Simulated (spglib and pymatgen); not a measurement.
Space group Pm-3m (No. 221); a = b = c = 3.5435 Å, α = β = γ = 90.00°

| atom | site | symmetry | x | y | z |
|---|---|---|---|---|---|
| Mn | 1a | m-3m | 0.0000 | 0.0000 | 0.0000 |
| Ni | 3c | 4/mm.m | 0.0000 | 0.5000 | 0.5000 |

Decompose the zone-centre vibrations into irreducible representations and say which are IR or Raman active.

Point group m-3m, 4 atoms in the primitive cell, 12 modes. Γ = 3T1u + T2u. Acoustic: T1u. IR active: 2T1u. Raman active: none. Silent: T2u. (Labels as in phonopy's character tables, standard setting.)

Coordinates from mp-11501 of the Materials Project (computed, not measured). By spglib and pymatgen, symprec 0.01 Å.
